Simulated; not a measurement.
Task: Each is relaxed and computed with LDA (plane waves, PAW). Which is the only one with a gap?
A) ZnS, R3m (Pearson symbol hR6)
B) InGaAs2, R3m (In on 3a, Ga on 3a, As on 3a, As on 3a)
C) Ga2BiAs, R3m (Ga on 3a, Ga on 3a, Bi on 3a, As on 3a)
D) In2SbAs, R3m (In on 3a, In on 3a, Sb on 3a, As on 3a)

Result: A, ZnS, R3m (Pearson symbol hR6). ZnS: gap 2.17 eV (direct); Ga2BiAs: metal; InGaAs2: metal; In2SbAs: metal. Not the usual ambient phase: ZnS, R3m (Pearson symbol hR6). Standing as an ambient phase not checked: Ga2BiAs, R3m (Ga on 3a, Ga on 3a, Bi on 3a, As on 3a); InGaAs2, R3m (In on 3a, Ga on 3a, As on 3a, As on 3a); In2SbAs, R3m (In on 3a, In on 3a, Sb on 3a, As on 3a). Ordered models of mixed-site alloys: InGaAs2 for (In,Ga)As, Ga2BiAs for Ga(As,Bi), In2SbAs for In(As,Sb). LDA underestimates gaps and can close small ones, so "metal" here is the LDA result; real (In,Ga)As alloys are semiconductors. All cells were relaxed under the symmetry of their starts (and spin orders); stability against distortions was not tested throughout. Spin–orbit coupling is left out wherever it is not named.

Potentials: the later of the program's two PAW sets.
